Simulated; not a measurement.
One crystal and one scan (energy against volume) at two levels, PBE (plane waves to 420 eV, PAW, scalar-relativistic) and r2SCAN (plane waves to 500 eV, PAW, scalar-relativistic), each from its own relaxed cell and on its own mesh. The cell shown is that of PBE.

SrIr$_{2}$ (cubic Laves, MgCu2 type)

```yaml
crystal:
  lattice:
    - [0.00000, 3.87294, 3.87294]
    - [3.87294, 0.00000, 3.87294]
    - [3.87294, 3.87294, 0.00000]
  atoms:
    - { symbol: Sr, position: [0.75000, 0.75000, 0.75000] }
    - { symbol: Sr, position: [0.50000, 0.50000, 0.50000] }
    - { symbol: Ir, position: [0.12500, 0.62500, 0.12500] }
    - { symbol: Ir, position: [0.12500, 0.12500, 0.12500] }
    - { symbol: Ir, position: [0.62500, 0.12500, 0.12500] }
    - { symbol: Ir, position: [0.12500, 0.12500, 0.62500] }
```

This relaxed cell (volume V₀) is scaled evenly in all directions, its shape held. Symmetry pins the atoms to their sites.

Energies are smeared free energies. Spin-orbit coupling is left out, though Ir is heavy. SrIr2 is run without spin polarisation. SrIr2 was relaxed with its symmetry unable to fall. Percentages come from the unrounded values. Both scans cover V/V₀ from 0.840 to 1.160.

```tsv
quantity	PBE	r2SCAN	PBE − r2SCAN
Lattice constant a (Å)	7.746	7.697	+0.049 (+0.6 %)
Pressure at the smallest volume (GPa)	39.0	42.3	-3.3 (-7.9 %)
Energy cost of the largest compression (meV/atom)	319	341	-22 (-6.3 %)
Energy cost of the largest expansion (meV/atom)	171	184	-13 (-7 %)
Bulk modulus B₀ (third-order Birch-Murnaghan fit) (GPa)	147.3	160.7	-13.4 (-8.4 %)
Pressure derivative B₀′ (fit)	4.8	4.7	+0.1 (+1 %)
Pressure for 5 % compression (fit) (GPa)	8.5	9.3	-0.8 (-8 %)
```

PBE gives the higher value for: lattice constant a. PBE gives the lower value for: pressure at the smallest volume; energy cost of the largest compression; energy cost of the largest expansion; bulk modulus B₀; pressure for 5 % compression. They agree on: pressure derivative B₀′ (within 1.5 %).

ΔE (meV/atom), each from the relaxed starting cell of its own level:

```json
[
 {"V/V₀": "0.840", "PBE": "319", "r2SCAN": "341"},
 {"V/V₀": "0.867", "PBE": "209", "r2SCAN": "223"},
 {"V/V₀": "0.893", "PBE": "126", "r2SCAN": "135"},
 {"V/V₀": "0.920", "PBE": "67", "r2SCAN": "72"},
 {"V/V₀": "0.947", "PBE": "28", "r2SCAN": "30"},
 {"V/V₀": "0.973", "PBE": "7", "r2SCAN": "7"},
 {"V/V₀": "1.000", "PBE": "0", "r2SCAN": "0"},
 {"V/V₀": "1.027", "PBE": "6", "r2SCAN": "6"},
 {"V/V₀": "1.053", "PBE": "23", "r2SCAN": "25"},
 {"V/V₀": "1.080", "PBE": "49", "r2SCAN": "53"},
 {"V/V₀": "1.107", "PBE": "83", "r2SCAN": "89"},
 {"V/V₀": "1.133", "PBE": "124", "r2SCAN": "133"},
 {"V/V₀": "1.160", "PBE": "171", "r2SCAN": "184"}
]
```

(Under strain, the slope of the energy per volume gives the stress and its curvature an elastic modulus.)
